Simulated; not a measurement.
A relaxed structure of Zr. Method: PBEsol (plane waves to 420 eV, PAW, scalar-relativistic).

```
CELL_PARAMETERS angstrom
      3.18460     0.00000     0.00000
     -1.59230     2.75795     0.00000
      0.00000     0.00000     5.11711
ATOMIC_POSITIONS crystal
  Zr 0.66667 0.33333 0.75000
  Zr 0.33333 0.66667 0.25000
```

### Question
Determine the symmetry and give the standard cell with its independent sites.

### Answer
Space group P6₃/mmc (No. 194); a = b = 3.1846 Å, c = 5.1171 Å, α = β = 90.00°, γ = 120.00°

| atom | site | symmetry | x | y | z |
|---|---|---|---|---|---|
| Zr | 2c | -6m2 | 0.3333 | 0.6667 | 0.2500 |

This is the hcp (Mg type).

### Question
Give the shortest distances between elements (the closest pairs, up to four, under 3.6 Å).

### Answer
Zr–Zr 3.15 Å.

```json
{
 "volume_per_atom": "22.47 Å³",
 "band_gap": "no gap (metallic)",
 "Density of states at the Fermi level": "about 0.97 states/eV/atom (0.05 eV Fermi–Dirac broadening, 17×17×9 k-mesh)"
}
```

No spin polarisation in the result.

The run could not lose the symmetry of its start.

It was reached from a disturbed copy of a Pa-3 (No. 205) cell, against which it lies -0.09 eV/atom.
